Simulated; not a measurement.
Values for one crystal, relaxed and computed with an electronic-structure code at the PBE level (PAW); other levels are named.

```yaml
volume_per_atom: 24.31 Å³
electronic_character: metallic (no gap)
Formation energy from the elements (no fitted shifts): -1.12 eV/atom
Density of states at the Fermi level: 0.29 states/eV per atom (mean over ±0.08 eV)
```

Which compound is it?
A. TiB2, fluorite
B. TiSi, I4_1md (Ti on 4a, Si on 4a)
C. TiSe2, CdI2 type
D. TiB2, P6/mmm (Ti on 1a, B on 2d)

C, TiSe2, CdI2 type

Space group P-3m1 (CdI2 type). Symmetry was held in the PBE relaxation. The run is not spin-polarised. A crystal of weakly bound layers computed without a dispersion correction: the cell and the soft elastic constants depend strongly on that. The references are the lowest solids computed at this level, not always the standard phases. Spin–orbit coupling is left out wherever it is not named.

Potentials: the later of the program's two PAW sets.
